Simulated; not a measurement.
The end point of a relaxation of InAs. Space group Fm-3m (No. 225), rock salt type. These are PBE (plane waves to 420 eV, PAW, scalar-relativistic) values and carry that method's errors.

```xyz
2
Lattice="0.0000 2.8747 2.8747 2.8747 0.0000 2.8747 2.8747 2.8747 0.0000" Properties=species:S:1:pos:R:3 pbc="T T T"
In     0.0000     0.0000     0.0000
As     2.8747     2.8747     2.8747
```

```json
{
  "volume_per_atom": "23.76 Å³",
  "band_gap": "no gap (metallic)",
  "Density of states at the Fermi level": "about 0.59 states/eV/atom (0.05 eV Fermi–Dirac broadening, 14×14×14 k-mesh)",
  "shortest_distances": "As–In 2.87 Å",
  "k-mesh": "14×14×14"
}
```

Band energies at high-symmetry points (eV from the Fermi level; labels of this space group; no spin-orbit coupling), from −5 eV up to 3.0 eV:

| point | energies |
|---|---|
| Γ | -0.62 -0.17 -0.17 -0.17 |
| X | -4.68 -2.90 -2.21 -2.21 |
| U | -4.15 -1.57 -0.10 |
| K | -4.15 -1.57 -0.10 |
| L | 0.21 0.21 2.16 |
| W | -4.72 -3.68 -3.68 2.22 |

No spin polarisation in the result.

The run could not lose the symmetry of its start; a randomly shaken copy of 4 atoms returns to this structure.

The relaxed structure has the type that InAs is known to take under pressure; here it was relaxed at zero pressure, from a generated start.
